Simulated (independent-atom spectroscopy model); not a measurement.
# X-ray reflectivity of C / MgO

Model calculation of the specular X-ray reflectivity by Parratt recursion with Névot-Croce roughness and Henke factors; no beam divergence or background; θ is the grazing angle of incidence, not 2θ. Photon energy 8047.8 eV; layers from the top.

```
layer  density (g/cm³)  thickness (nm)  roughness of its top (nm)
    C             2.05            8.66                       0.15
  MgO             3.58       substrate                       0.51
```

```
θ (°)  log₁₀ R
  0.1     0.00
 0.15     0.00
  0.2     0.00
 0.25    -0.02
  0.3    -1.54
 0.35    -2.77
  0.4    -2.21
 0.45    -2.11
  0.5    -2.17
 0.55    -2.32
  0.6    -2.54
 0.65    -2.85
  0.7    -3.28
 0.75    -3.93
  0.8    -4.54
 0.85    -4.00
  0.9    -3.68
 0.95    -3.56
    1    -3.54
 1.05    -3.61
  1.1    -3.76
 1.15    -3.99
  1.2    -4.33
 1.25    -4.78
  1.3    -5.04
 1.35    -4.78
  1.4    -4.54
 1.45    -4.41
  1.5    -4.38
 1.55    -4.42
  1.6    -4.53
 1.65    -4.71
  1.7    -4.96
 1.75    -5.24
  1.8    -5.39
 1.85    -5.30
  1.9    -5.15
 1.95    -5.05
    2    -5.02
 2.05    -5.04
```

The reflectivity stays below one half from 0.3° on. Away from its ends the grid shows 4 minima deeper than 0.02 in log₁₀ R, and log₁₀ R is -5.0 at 2.05°.
